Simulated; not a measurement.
# CaHBr and its competing phases

Theory: DFT PBE, scalar-relativistic, plane waves, PAW. Settings: cutoff 420 eV, Γ-centred meshes spaced at most about 0.3 Å⁻¹ (2π included), Gaussian smearing. No spin polarisation.

Formation energies are uncorrected and refer to the elements' standard structures at the same level (H₂ as a molecule). The references include crystalline Br.

Temperature and zero-point effects are left out. No dispersion correction is applied, so the spacing and binding between layers, chains or molecules are poorly described (P4/nmm), and this can change margins and order among such cells. The reference form of Br is held partly by dispersion forces, which this level lacks. With hydrogen, zero-point motion can shift formation energies by some tens of meV/atom.

The competitors are the elements and 5 reference phases of this chemical system (from databases or known types: Ca2H3Br, CaBr2, CaH2, CaHBr, HBr), relaxed at the same level; other known phases may be missing.

The candidate was reached from: ordered mixture on the anion sites of fluorite.

Space group P4_2/mmc (No. 131). a = 4.603 Å, b = 4.603 Å, c = 6.855 Å, α = 90.00°, β = 90.00°, γ = 90.00°
| atom | site | symmetry | x | y | z |
| --- | --- | --- | --- | --- | --- |
| Ca | 2c | mmm. | 0.0000 | 0.5000 | 0.0000 |
| H | 2f | -4m2 | 0.5000 | 0.5000 | 0.2500 |
| Br | 2e | -4m2 | 0.0000 | 0.0000 | 0.7500 |

Question: Where does it stand against these competitors?

Answer: Not the lowest form: another structure of the same formula lies lower. Its formation energy is -1.007 eV/atom. The lowest competing phase at this composition is this:

```
phase       space group  source  share of atoms  ΔE_f (eV/atom)
CaHBr  P4/nmm (No. 129)     COD          1.0000          -1.344
```

The candidate lies 0.34 eV/atom above this phase. The candidate matches no cell in the subsets of the Crystallography Open Database and the Materials Project at hand. A phase this far over the hull is unlikely to be made.
